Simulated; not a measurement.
The relaxed structure here is a generated cell of Si: the first start was made by placing the elements on the sites of a structure type, and the end was not matched to a known phase here, so it may be hypothetical. Known forms of Si include space group No. 227.

One stationary structure of Si. Space group Fmmm (No. 69). These are PBEsol (plane waves to 420 eV, PAW, scalar-relativistic) values and carry that method's errors.

```xyz
4
Lattice="0.0000 2.6585 4.5868 2.4481 0.0000 4.5868 2.4481 2.6585 0.0000" Properties=species:S:1:pos:R:3 pbc="T T T"
Si     2.4481     2.6585     6.6840
Si     2.4481     2.6585     2.4896
Si     2.4481     1.2283     4.5868
Si     2.4481     4.0888     4.5868
```

```json
{
 "volume_per_atom": "14.93 Å³",
 "band_gap": "no gap (metallic)",
 "Density of states at the Fermi level": "about 0.30 states/eV/atom (0.05 eV Fermi–Dirac broadening, 14×14×14 k-mesh)",
 "shortest_distances": "Si–Si 2.46 Å",
 "k-mesh": "14×14×14"
}
```

Band energies at high-symmetry points (eV from the Fermi level; labels of this space group; no spin-orbit coupling), from −5 eV up to 2.7 eV:

```csv
point,energies
Γ,-2.83 -2.59 -2.21 -2.06 -1.94 -1.71 1.27 1.59
Y,-2.78 -2.54 -1.94 -1.81
C0,-3.59 -3.40 -2.52 -2.29 -1.68 -1.54
A0,-3.59 -3.40 -2.52 -2.29 -1.68 -1.54
Z,-4.02 -3.91 -2.69 -2.61 0.47 1.01 1.87 2.40
B0,-2.63 -2.04 -1.76 1.40
D0,-2.63 -2.04 -1.76 1.40
T,-2.66 -2.06 -1.78 1.37
```

No spin polarisation in the result.

The run could not lose the symmetry of its start, so the end can be a saddle point.

It was reached from a disturbed copy of a Cmcm (No. 63) cell, against which it lies -0.18 eV/atom.
